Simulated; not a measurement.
The relaxed structure here is a generated cell of TiC: the first start was made by placing the elements on the sites of a structure type, and the end was not matched to a known phase here, so it may be hypothetical. Known forms of TiC include space group No. 225.

The end point of a relaxation of TiC. All values below come from PBEsol (plane waves to 420 eV, PAW, scalar-relativistic).

```cif
data_CTi
_chemical_formula_sum 'Ti1 C1'
_space_group_name_H-M_alt 'P 1'
_space_group_IT_number 1
_cell_length_a 2.57195
_cell_length_b 2.57195
_cell_length_c 2.89753
_cell_angle_alpha 90.000
_cell_angle_beta 90.000
_cell_angle_gamma 90.000
loop_
_space_group_symop_operation_xyz
  'x, y, z'
loop_
_atom_site_label
_atom_site_type_symbol
_atom_site_fract_x
_atom_site_fract_y
_atom_site_fract_z
_atom_site_occupancy
Ti1 Ti 0.50000 0.50000 0.50000 1
C1 C 0.00000 0.00000 0.00000 1
```

Q: Find the space group and the Wyckoff positions (tolerance 0.01 Å).

A: Space group P4/mmm (No. 123); a = b = 2.5720 Å, c = 2.8975 Å, α = β = γ = 90.00°

```csv
atom,site,symmetry,x,y,z
Ti,1d,4/mmm,0.5000,0.5000,0.5000
C,1a,4/mmm,0.0000,0.0000,0.0000
```

Q: Give the shortest distances between elements (the closest pairs, up to four, under 3.6 Å).

A: C–Ti 2.33 Å; Ti–Ti 2.57 Å; C–C 2.57 Å.

```yaml
volume_per_atom: 9.58 Å³
band_gap: no gap (metallic)
Density of states at the Fermi level: about 0.74 states/eV/atom (0.05 eV Fermi–Dirac broadening, 18×18×16 k-mesh)
```

No spin polarisation in the result.

The run could not lose the symmetry of its start: the end is stationary, and may be a saddle point rather than a minimum.

All atoms sit on sites fixed by symmetry, so only the cell could relax.
